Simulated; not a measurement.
Ir (fcc (Cu type)), relaxed and computed with several functionals (plane waves, PAW).

```
functional  a (Å)
----------  -----
r²SCAN      3.845
PBEsol      3.830
r²SCAN+D4   3.836
LDA             ?
PBE+D3(BJ)  3.840
PBE         3.870
```

Question: Complete the blanks.

Answer: 
- LDA, a (Å): 3.811

All cells were relaxed under the symmetry of their starts (and spin orders); stability against distortions was not tested throughout. Rows with no word on spin ran without spin polarisation. Spin–orbit coupling is left out wherever it is not named.

Potentials: the earlier of the program's two PAW sets. The files were generated under PBE; for other functionals the program regenerates the frozen cores, and for LDA and PBEsol the local potential too.

The program is a plane-wave DFT code.
